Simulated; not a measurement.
Ti2N:
```yaml
crystal:
  lattice:
    - [-2.07316, 2.07316, 4.43686]
    - [2.07316, -2.07316, 4.43686]
    - [2.07316, 2.07316, -4.43686]
  atoms:
    - { symbol: Ti, position: [0.98099, 0.48099, 0.50000] }
    - { symbol: Ti, position: [0.23099, 0.23099, 0.00000] }
    - { symbol: Ti, position: [0.76901, 0.76901, 0.00000] }
    - { symbol: Ti, position: [0.51901, 0.01901, 0.50000] }
    - { symbol: N, position: [0.75000, 0.25000, 0.50000] }
    - { symbol: N, position: [0.00000, 0.00000, 0.00000] }
```

Relaxed with PBE.

Task: Map the electron localisation function on the plane through (0.981, 0.481, 0.500) spanned by u = [1, 1, 0] and v = [1, 0, 1] in lattice vectors, from DFT-PBE with PAW potentials.

Result: x is the fraction of u, y of v (the angle between them is 90°; rows are the nearest grid lines); atoms in the plane: Ti at (0.00, 0.00), Ti at (0.75, 0.50), Ti at (0.29, 0.50), Ti at (0.54, 0.00), N at (0.77, 0.00), N at (0.52, 0.50).
```
|0177312578888863115800474179710499426610|
|0377212578888764115811573179832699416730|
|6785213677777664113766762269987998314776|
|7763124676554443211477641259999997312677|
|5431135654222222211133211246788875311245|
|1111356532111111222111111222223333211111|
|1123565311233211235665432111121111222111|
|3346664113577631158999863113565311123333|
|6677752126777862169999983137777741124566|
|7888741147733773169957994157535862125777|
|8888641158500474179704994266201773125788|
|8888641158400474179704994267202773125788|
|7888741147733773169957994157535862125777|
|6677752126777862169999984137777741124566|
|3346664113577631158999863113565311123333|
|1123565311233211235665432111121111222111|
|1111356532111111222111111222223333211111|
|5431135654222222211133211246788875311245|
|7763124676554443211477641259999997312677|
|6785213677777664113766762169987998314776|
|0377212578888764115811573279842699416730|
|0177312578888863115800474179710499426610|
```
Scale: ten equal steps from 0.003 (start of '0') to 0.810 (end of '9'), in the order '0123456789'; x runs from 0.000 to 1.00, y from 0.000 (bottom) to 1.00 (top).

The density is the valence pseudo-density with augmentation charge, so density and ELF within about 1 Å of a nucleus are not all-electron values.

Space group I4_1/amd (anti-anatase). The first step of the workflow began from a Materials Project structure, measured or hypothetical; the Crystallography Open Database files this formula in space group No. 141, but the cells were not matched. Whether it is the stable phase at ambient conditions was not checked. The PBE relaxation kept the symmetry of its start; of distortions, only those at the zone centre were tested. The run is not spin-polarised.

Potentials: the later of the program's two PAW sets.
